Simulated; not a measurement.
# rocksalt-structured CmAs

Method: r²SCAN, scalar-relativistic; collinear spin; PAW, 500 eV, Γ-centred 10×10×10 mesh, 0.05 eV Gaussian smearing. The datasets are the program's generated set soft_2.

```yaml
crystal:
  lattice:
    - [0.00000, 2.97059, 2.97059]
    - [2.97059, 0.00000, 2.97059]
    - [2.97059, 2.97059, 0.00000]
  atoms:
    - { symbol: Cm, position: [0.50000, 0.50000, 0.50000] }
    - { symbol: As, position: [0.00000, 0.00000, 0.00000] }
```

The start was a prototype's sites filled with these elements; the Crystallography Open Database holds the compound in this structure.

Magnetic state: ferromagnetic, site spin moments Cm 6.81; As -0.11 μB.

The run above is the reference. The same cell was run again with other input settings; several of them aren't fit for production, so the rows show the settings' effect and aren't properties of the material.

| keys changed | outcome | ΔE (meV/atom) | P (GPa) | gap on the mesh (eV) | cell moment (μB) | largest force component (eV/Å) | SCF iterations | rough core-seconds | new warnings |
| --- | --- | --- | --- | --- | --- | --- | --- | --- | --- |
| none (reference) | converged | 0.0 | -0.1 | metal | 7.00 | 0.000 | – | – | – |
| hamiltonian.dispersion: "d3bjatm" | converged | – | -1.5 | metal | 7.00 | 0.000 | 14 | 28 | – |
| hamiltonian.hubbard: {"sites": [{"species": "Cm", "l": "f", "u_eff": 3.0}], "double_counting": "amf"}; basis.ecutrho_ratio: 4 → 8 | converged | – | -0.1 | metal | 7.00 | 0.000 | 19 | 50 | filled band counts differ across k points |
| scf.occupations.width: 0.05 → null; scf.occupations.method: "gaussian" → "tetrahedron_uncorrected"; hamiltonian.dispersion: "d3bjatm" | converged | – | -1.5 | metal | 7.00 | 0.000 | 19 | 40 | band table not solved further |
| scf.occupations.width: 0.05 → 0.025 | converged | 0.0 | -0.1 | metal | 7.00 | 0.000 | 13 | 27 | – |

ΔE is the energy with the smearing extrapolated to zero. It is left out where the change alters the Hamiltonian or the spin treatment. The varied runs start from atomic densities (corrected by the program's trained start where that serves), with the default search for lower states unless a row changes it, while the reference went on from a saved state, so a magnet may end in another state whatever the setting.

What happens with these changes: scf.mixing.preconditioner: "none"; hamiltonian.xc: "r2scan" → "revpbe"; accuracy: "high"?

outcome converged, P (GPa) 1.2, gap on the mesh (eV) metal, cell moment (μB) 6.98, largest force component (eV/Å) 0.000, SCF iterations 13, rough core-seconds 17.

The pair part of a dispersion correction pulls inward (a three-body part mostly pushes out), and in metals and ionic crystals with large ions it often overbinds.

Around-mean-field double counting counts from each spin's mean occupation, so it hardly shifts a half-filled, fully polarised shell: those rows don't show that a U is idle.

4 further runs (cut off, refused for memory, with changed atoms or starts, or in doubt) are left out.

Of the reference: Without a U the 5f levels of Cm lie too near the Fermi level, so their share of the states there, and what hangs on it, is overstated. Scalar-relativistic only: spin–orbit splittings of the heavy atoms' levels are missing. The run wasn't fully tested for a lower electronic state. Site moments are of spin, integrated over atomic spheres.
